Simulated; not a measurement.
FrI in the zincblende structure

Computed with an electronic-structure code (plane waves, PAW, 600 eV cutoff): r²SCAN, scalar-relativistic, no spin polarisation, Γ-centred 6×6×6 mesh, 0.05 eV Gaussian smearing. The datasets are the program's generated set soft_2.

```
Fr I
1.0
     0.00000    4.44707    4.44707
     4.44707    0.00000    4.44707
     4.44707    4.44707    0.00000
Fr I
1 1
Cartesian
  0.0000 0.0000 0.0000
  2.2235 2.2235 2.2235
```

This is a trial structure made by placing the elements on a prototype's sites, so it needn't be the stable form.

The cell has space group F-43m (read at 0.01 Å). In it the stress is 0.00, 0.00, 0.00, 0.00, 0.00, 0.00 GPa and the largest force component 0.000 eV/Å. Each change below starts from this cell, without further relaxation. Stress is in GPa, positive in compression, in the order xx, yy, zz, yz, xz, xy; energies are counted from the cell above.

Q: One atom was moved along a Cartesian axis, and these forces appeared. Which atom, and about how far?
| atom | Fx (eV/Å) | Fy | Fz |
| --- | --- | --- | --- |
| Fr1 | 0.000 | -0.193 | 0.000 |
| I2 | 0.000 | 0.193 | 0.000 |

A: Atom 1 (Fr) is moved by 0.20 Å along y; the energy changes by 19.3 meV per cell. Moving the other atom the opposite way is the same thing.

Q: What stress follows from an engineering strain of -1 % in xy, atoms carried along?

A: 0.00, 0.00, 0.00, 0.00, 0.00, 0.04 GPa; the energy changes by 0.2 meV per cell.
```tsv
atom	Fx (eV/Å)	Fy	Fz
Fr1	0.000	0.000	-0.020
I2	0.000	0.000	0.020
```
The change of the stress over the strain gives a clamped-atom stiffness of about 4.5 GPa for this component.

Q: All atoms and the cell are disturbed at random:
```xyz
2
Lattice="-0.0215 4.4224 4.4538 4.4718 0.0088 4.4236 4.4607 4.3811 0.0198" Properties=species:S:1:pos:R:3 pbc="T T T"
Fr   -0.0254    0.0901   -0.0114
I     2.2532    2.1130    2.2358
```
Give the energy change, the stress and the forces.

A: 20.5 meV per cell; stress 0.14, 0.08, 0.14, -0.16, 0.37, -0.06 GPa. The gap on the mesh goes from 4.00 eV to 3.98 eV.
| atom | Fx (eV/Å) | Fy | Fz |
| --- | --- | --- | --- |
| Fr1 | 0.085 | -0.186 | 0.042 |
| I2 | -0.085 | 0.186 | -0.042 |

Kohn–Sham gaps of semilocal functionals lie under measured ones, often by a third or more. Scalar-relativistic only: spin–orbit splittings of the heavy atoms' levels are missing. The program warned that the potential is rough where the density is thin (voids or gaps), so long spacings are poorly fixed.

Run times: 4 timed runs behind this (r2SCAN single point; inputs of 2 atoms) took 43 s to 1.9 min of wall time each, on 2 threads (processor not recorded). Launch command: `dft run input.yaml --threads 2 --pin off --max-ram 3072MiB --backend cpu --events-out ev --progress --plain --runs-dir out`. The program was a development build.
